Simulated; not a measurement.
Li2Se (anti-fluorite), relaxed with HSE06 (plane waves, PAW): a = b = c = 5.969 Å, α = β = γ = 90.00°.

```
Item                  Value
--------------------  -----
gap (eV)               3.81
B₀ by P(V) fit (GPa)   35.7
```

### Question
The same phase is relaxed and computed with LDA in the same code. What are the cell and these values now?

### Answer
a = b = c = 5.849 Å, α = β = γ = 90.00°.

* **gap (eV)**: 2.74
* **B₀ by P(V) fit (GPa)**: 38.5

All cells were relaxed under the symmetry of their starts (and spin orders); stability against distortions was not tested throughout. Scalar-relativistic: spin–orbit coupling is off unless named, which matters more the heavier the elements.

Potentials: the later of the program's two PAW sets.

The program is a plane-wave DFT code.
